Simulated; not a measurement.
P$_{2}$Ru in space group Pnnm (No. 58; P on 4g, Ru on 2a), PBEsol (plane waves, PAW), all energies at zero smearing, with the estimated change up to a 700 eV cutoff added, with one set of potentials and settings (totals compare only within such a set). Cell of 6 atoms (4 P, 2 Ru): -14597.384 eV.

```csv
element,reference phase,E (eV/atom)
P,"Cmce, 4 atoms in the cell",-740.0371
Ru,"P6_3/mmc, 2 atoms in the cell",-5816.5026
```

Formation energy per atom, worked out: (-14597.384 − 4×(-740.0371) − 2×(-5816.5026))/6 = -0.705 eV/atom (-68 kJ per mol of atoms), at 0 K, without zero-point energy or fitted corrections.

The first step of the workflow began from a Materials Project structure, measured or hypothetical; the Crystallography Open Database files this formula in space group No. 58, but the cells were not matched. Whether it is the stable phase at ambient conditions was not checked. The PBEsol relaxation kept the symmetry of its start; whether a distortion lowers the energy is not shown. No spin polarisation was allowed. The references are the lowest solids computed at this level, not always the standard phases.

Potentials: the later of the program's two PAW sets.
